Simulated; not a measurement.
SiRh:
Space group Pnma (No. 62); a = 5.536 Å, b = 3.061 Å, c = 6.370 Å, α = β = γ = 90.00°

```csv
atom,site,symmetry,x,y,z
Si,4c,.m.,0.1850,0.2500,0.4439
Rh,4c,.m.,0.0031,0.2500,0.7981
```

Relaxed at zero pressure with PBEsol (plane waves, PAW).

**Question.** The volume is raised by 3 % and shape and atoms relax at that volume. What pressure results, and how do the axes share the change?

**Answer.** -5.8 GPa; a 0.7 %, b 1.7 %, c 0.6 %; the energy rises by 8 meV/atom.

**Question.** Give the new structure.

**Answer.** 
Space group Pnma (No. 62); a = 5.5736 Å, b = 3.1143 Å, c = 6.4054 Å, α = β = γ = 90.00°

| atom | site | symmetry | x | y | z |
|---|---|---|---|---|---|
| Si | 4c | .m. | 0.1856 | 0.2500 | 0.4426 |
| Rh | 4c | .m. | 0.0024 | 0.2500 | 0.7972 |

The phase is kept; no other phase was compared at this pressure.

The workflow started from a Materials Project entry (that database holds measured and hypothetical structures alike); the Crystallography Open Database copy checked does not list it. COD files the formula under space group No. 14, so this cell is another polymorph or a model. Whether it is the stable phase at ambient conditions was not checked. The PBEsol relaxation kept the symmetry of its start; whether a distortion lowers the energy is not shown. The run is not spin-polarised.

Potentials: the later of the program's two PAW sets.
